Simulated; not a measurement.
MgF$_{2}$ (rutile, P4_2/mnm) at seven volumes, DFT-PBEsol with PAW potentials, shape and atoms relaxed at each. One row is withheld.

| V (Å³/atom) | P (GPa) | gap on the k-mesh (eV) |
|---|---|---|
| 10.001 | 11.37 | 7.53 |
| 10.331 | 6.95 | 7.30 |
| 10.661 | 3.19 | 7.09 |
| 10.990 | 0.01 | 6.89 |
| 11.320 | -2.68 | 6.70 |
| 11.650 | ? | ? |
| 11.980 | -6.83 | 6.36 |

Fit the shown pressures and predict the withheld one.

Third-order Birch–Murnaghan: P = (3/2)B₀(x^(7/2) − x^(5/2))[1 + (3/4)(B′ − 4)(x − 1)] with x = (V₀/V)^(2/3). Least squares on the six rows gives V₀ = 10.992 Å³/atom, B₀ = 96.85 GPa, B′ = 4.60. At V = 11.650, x = 0.9620 and P = -4.93 GPa. The run itself gave -4.95 GPa.

Do the same for the gap.

A parabola in y = ln(V/V₀) gives E_g = 6.89 + (-6.4)y + (4)y² eV; at y = 0.0581 that is 6.53 eV. The run gave 6.52 eV.

The PBEsol relaxation kept the symmetry of its start.

Potentials: the earlier of the program's two PAW sets. The files were generated under PBE; for other functionals the program regenerates the frozen cores, and for LDA and PBEsol the local potential too.
